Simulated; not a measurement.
WSe$_{2}$ (space group P-3m1)

```
CELL_PARAMETERS angstrom
      3.24924     0.00000     0.00000
     -1.62462     2.81392     0.00000
      0.00000     0.00000    34.56407
ATOMIC_POSITIONS crystal
  W  0.66667 0.33333 0.90725
  W  0.33333 0.66667 0.09275
  W  0.66667 0.33333 0.27808
  W  0.33333 0.66667 0.72192
  Se 0.33333 0.66667 0.95548
  Se 0.66667 0.33333 0.04452
  Se 0.33333 0.66667 0.32622
  Se 0.66667 0.33333 0.67378
  Se 0.66667 0.33333 0.77016
  Se 0.33333 0.66667 0.22984
  Se 0.66667 0.33333 0.14098
  Se 0.33333 0.66667 0.85902
```

The slice is a (0001) plane (indices of the conventional cell) through the point (0.333, 0.667, 0.093) (fractional), spanned by u = [110] and v = [1 -1 0] in vectors of this cell: u (3.25 Å) and v (5.63 Å, at 90° to u). It covers one period; positions are fractions (u, v).

Computed with LDA (plane waves to 420 eV, PAW, scalar-relativistic). k mesh 9×9×1. Inside the PAW spheres the values are not all-electron values, and peaks at nuclei hang on which shells count as valence. Spin-orbit coupling is left out, though W is heavy. This structure of WSe2 is a slab of four layers with vacuum between its periodic images, not a bulk crystal. It comes from the Materials Project and wasn't matched to a measured cell, so whether it has been observed is unchecked; the measured ambient cells at hand, which are bulk, have space group No. 194. WSe2 is run without spin polarisation. WSe2 was relaxed with its symmetry unable to fall.

Q: Sketch the electron localisation function (ELF) on this plane as a map.

A: 
```
|xxx9730012100379xx|
|xx996100111001699x|
|999730000000003799|
|987410000000001478|
|543100000000000134|
|111111100000111111|
|111222110001122211|
|333433110001133433|
|455442100000124455|
|555431000000013455|
|554311123332111345|
|553212468886421235|
|542114899999841124|
|54213799xxx9973124|
|4311389xxxxx983113|
|3211489xxxxx984112|
|2100379xxxxx973001|
|11001699xxx9961001|
|000003799999730000|
|000001478987410000|
|000000134543100000|
|000111111111111100|
|001122211111222110|
|001133433333433110|
|000124455455442100|
|000013455555431000|
|332111345554311123|
|886421235553212468|
|999841124542114899|
|xx997312454213799x|
|xxx9831134311389xx|
|xxx9841123211489xx|
```
Scale: ten equal steps from 0.15 (start of '0') to 0.73 (end of '9'), in the order '0123456789'. Values: electron localisation function (ELF). The map has 18 points along u (one character each, u = 0 at the left) and 32 along v (v = 0 in the bottom row). Points within 0.5 Å of a nucleus are blanked (x), as the pseudised field means little there.
